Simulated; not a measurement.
B$_{6}$P:
```xyz
14
Lattice="2.9896 1.7261 3.9429 -2.9896 1.7261 3.9429 0.0000 -3.4521 3.9429" Properties=species:S:1:pos:R:3 pbc="T T T"
B     -1.5953     0.9211     4.2792
B      1.5953    -0.9211     7.5494
B      0.0000    -1.8421     4.2792
B      0.0000     1.8421     7.5494
B      1.5953     0.9211     4.2792
B     -1.5953    -0.9211     7.5494
B     -0.9381     0.5416     1.3883
B      0.9381    -0.5416    10.4403
B      0.0000    -1.0833     1.3883
B      0.0000     1.0833    10.4403
B      0.9381     0.5416     1.3883
B     -0.9381    -0.5416    10.4403
P      0.0000     0.0000     4.7922
P      0.0000     0.0000     7.0364
```

This is the r²SCAN-relaxed structure.

Problem. All from r²SCAN in a plane-wave PAW code, unless another level is named. Predict the formation energy from the elements (no fitted shifts).

Solution. -0.33 eV/atom.

Problem. Give the HSE06 gap on the r²SCAN cell.

Solution. 3.22 eV.

Problem. Next, the hole effective mass?

Solution. 0.32, 1.0, 1.0 mₑ (principal values).

Problem. And the valence-band maximum?

Solution. at T.

Problem. Predict the weight of the conduction-edge state by species (Voronoi cells).

Solution. B 63 %, P 37 %.

Problem. What about the conduction-band minimum?

Solution. at L (3 equivalent valleys).

Space group R-3m. The workflow started from a Materials Project entry (that database holds measured and hypothetical structures alike); the Crystallography Open Database copy checked does not list it. Its standing as an ambient phase is unchecked. The r²SCAN relaxation kept the symmetry of its start; its stability against distortions is not shown here. The references are the lowest solids computed at this level, not always the standard phases.

Potentials: the earlier of the program's two PAW sets.
